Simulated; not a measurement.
LiF (rock salt, space group No. 225) at seven volumes, DFT-PBE with PAW potentials, scaled uniformly. One row is withheld.

```
V (Å³/atom)  P (GPa)  gap on the k-mesh (eV)
-----------  -------  ----------------------
7.657           7.72                    9.69
7.909           4.74                    9.38
8.161           2.19                    9.10
8.414           0.01                    8.83
8.666              ?                       ?
8.919          -3.47                    8.35
9.171          -4.84                    8.13
```

Question: Fit the shown pressures and predict the withheld one.

Answer: P = (3/2)B₀(x^(7/2) − x^(5/2))[1 + (3/4)(B′ − 4)(x − 1)] with x = (V₀/V)^(2/3). Least squares on the six rows gives V₀ = 8.415 Å³/atom, B₀ = 67.2 GPa, B′ = 4.15. At V = 8.666, x = 0.9806 and P = -1.86 GPa. The run itself gave -1.86 GPa.

Question: Do the same for the gap.

Answer: A parabola in y = ln(V/V₀) gives E_g = 8.83 + (-8.6)y + (5)y² eV; at y = 0.0294 that is 8.58 eV. The run gave 8.58 eV.

Space group Fm-3m (rock salt). The cell was relaxed with PBE under the symmetry of its start.

Potentials: the later of the program's two PAW sets.
